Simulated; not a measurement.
# ¹⁷O NMR of the central transition in H₁₀SO₈

Cell: a Materials Project structure (computed, not necessarily an observed phase).

Space group P-42_1c (No. 114); a = 7.4509, c = 6.2449 Å.

```csv
site,Wyckoff,site symmetry,x,y,z
H1,4d,2..,0.0000,0.5000,0.0880
H5,8e,1,0.8523,0.3086,0.1054
H13,8e,1,0.7681,0.4953,0.1874
S,2a,-4..,0.5000,0.5000,0.5000
O23,8e,1,0.8502,0.4405,0.0805
O31,8e,1,0.5900,0.3637,0.6339
```

One atom of each set is listed.

All values are calculated (DFT, r2SCAN, plane waves and PAW, scalar-relativistic, 500 eV cutoff, Γ-centred 3×3×4 k-points, Fermi–Dirac smearing 0.02 eV), not measured.

¹⁷O has I = 5/2 and Q = -25.58 mb (Pyykkö 2018); at 11.7 T its Larmor frequency is ν₀ = 67.6 MHz. Only the quadrupole interaction is simulated: positions count from each site's isotropic chemical shift, and shift anisotropy, dipolar and J coupling are left out.

Task: Give C_Q, η, the quadrupolar product P_Q = |C_Q|(1 + η²/3)^½, the second-order isotropic shift and the breadth of the pattern (static powder) for each O site.

Result: 

| site | first shell | C_Q (MHz) | η | P_Q (MHz) | δ_QIS (ppm) | breadth (kHz) |
| --- | --- | --- | --- | --- | --- | --- |
| O23 | 3 H at 0.99–1.20 Å | 7.73 | 0.54 | 8.10 | -86.2 | 41.1 |
| O31 | 1 S at 1.48 Å; also 2 H at 1.64–1.65 Å | -8.27 | 0.20 | 8.33 | -91.2 | 37.4 |

δ_QIS = −(ν_Q²/30ν₀²)[I(I+1) − 3/4](1 + η²/3) × 10⁶ ppm with ν_Q = 3|C_Q|/[2I(2I−1)]; it falls as 1/B₀² in ppm, and the breadth as 1/B₀ in kHz.

At O31 V_zz points along its bond to S (within 1°).

Timing: the run behind this (38 atoms in its input) took 97 s of wall time on one thread of Arm Neoverse V1. The command was `dft run input.yaml --threads 1 --pin off --max-ram 2560MiB --backend cpu --events-out ev --progress --plain --runs-dir out`. The host was shared, so the time is rough. The program was a development build.
